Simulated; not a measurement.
BN in space group P6_222 (No. 180; B on 3d, N on 3c) at seven volumes, PBE+D3(BJ) (plane waves, PAW), shape and atoms relaxed at each. One row is withheld.

```tsv
V (Å³/atom)	P (GPa)	gap on the k-mesh (eV)
5.130	?	?
5.299	26.71	3.79
5.468	12.40	3.75
5.637	0.00	3.72
5.806	-10.73	3.68
5.975	-20.03	3.64
6.144	-28.08	3.60
```

Question: Fit the shown pressures and predict the withheld one.

Answer: P = (3/2)B₀(x^(7/2) − x^(5/2))[1 + (3/4)(B′ − 4)(x − 1)] with x = (V₀/V)^(2/3). Least squares on the six rows gives V₀ = 5.637 Å³/atom, B₀ = 384 GPa, B′ = 3.80. At V = 5.130, x = 1.0648 and P = 43.28 GPa. The run itself gave 43.27 GPa.

Question: Do the same for the gap.

Answer: A parabola in y = ln(V/V₀) gives E_g = 3.72 + (-1.2)y + (-1)y² eV; at y = -0.0942 that is 3.82 eV. The run gave 3.83 eV.

The cell is a constructed one: a structure type filled with these elements; neither database checked (COD, Materials Project) lists it. It is not the phase usual at ambient conditions (space group No. 186, 194, 216). Symmetry was held in the PBE+D3(BJ) relaxation; phonons on a q-mesh show no instability.

Potentials: the later of the program's two PAW sets.
